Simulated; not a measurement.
## YIn₂Ni: computed property card

YIn₂Ni:
Space group Cmcm (No. 63); a = 4.3124 Å, b = 10.4677 Å, c = 7.2991 Å, α = β = γ = 90.00°

| atom | site | symmetry | x | y | z |
|---|---|---|---|---|---|
| Ni | 4c | m2m | 0.0000 | 0.2125 | 0.7500 |
| Y | 4c | m2m | 0.0000 | 0.0675 | 0.2500 |
| In | 8f | m.. | 0.0000 | 0.3554 | 0.0497 |
(The calculation used a cell of 8 atoms; values per cell refer to that cell.)

Space group Cmcm (No. 63); conventional cell a = 4.312 Å, b = 10.468 Å, c = 7.299 Å, α = 90.00°, β = 90.00°, γ = 90.00°.

Method: r²SCAN in a plane-wave PAW code. The cell and atoms are relaxed at this level. Other levels are named where they apply.

### Cell and energy

```
Item                                                           Value
-----------------------------------------------------  -------------
Volume per atom                                             20.59 Å³
Density                                                   7.60 g/cm³
Formation energy from the elements (no fitted shifts)  -0.55 eV/atom
```

### Electronic structure

```
Property                                                                    Result
------------------------------------  --------------------------------------------
Electronic character                                             metallic (no gap)
Density of states at the Fermi level  0.41 states/eV per atom (mean over ±0.08 eV)
```

### Magnetism

```
Property                                          Result
--------------  ----------------------------------------
Magnetic order  non-magnetic (starting moments vanished)
```

### Mechanics

```
Item                                   Value
----------------------------------  --------
Bulk modulus (Birch–Murnaghan fit)  88.1 GPa
Pressure derivative B′                   4.6
```

### Charges

```
Quantity                               Value
-------------  -----------------------------
Bader charges  Ni -0.90, Y +1.61, In -0.36 e
```

The workflow started from an entry of the Crystallography Open Database (COD). Its standing as an ambient phase is unchecked. Symmetry was held in the r²SCAN relaxation; whether a distortion lowers the energy is not shown. The workflow began spin-polarised and lost its moments. Axis ratios of metals converge slowly with the k-mesh, so a and c are less sure than the volume. The references are the lowest solids computed at this level, not always the standard phases. Scalar-relativistic: spin–orbit coupling is off unless named, which matters more the heavier the elements.

Potentials: the later of the program's two PAW sets.
